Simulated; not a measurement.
Zr2N2O in space group C2/m (No. 12; Pearson symbol mS30), DFT-PBEsol with PAW potentials, all energies at zero smearing, with the estimated change up to a 700 eV cutoff added, with one set of potentials and settings (totals compare only within such a set). Cell of 15 atoms (6 Zr, 6 N, 3 O): -28750.454 eV.

| element | reference phase | E (eV/atom) |
|---|---|---|
| Zr | P6/mmm, 3 atoms in the cell | -4128.6456 |
| N | P2_13, 8 atoms in the cell | -378.4882 |
| O | C2/m, 4 atoms in the cell, spin-polarised | -558.3554 |

Formation energy per atom, worked out: (-28750.454 − 6×(-4128.6456) − 6×(-378.4882) − 3×(-558.3554))/15 = -2.172 eV/atom (-210 kJ per mol of atoms), at 0 K, without zero-point energy or fitted corrections.

The workflow started from a Materials Project entry (that database holds measured and hypothetical structures alike); the Crystallography Open Database copy checked does not list it. Its standing as an ambient phase is unchecked. The cell was relaxed with PBEsol under the symmetry of its start; its stability against distortions is not shown here. No spin polarisation was allowed. The references are the lowest solids computed at this level, not always the standard phases (solids in place of the gases).

Potentials: the later of the program's two PAW sets.
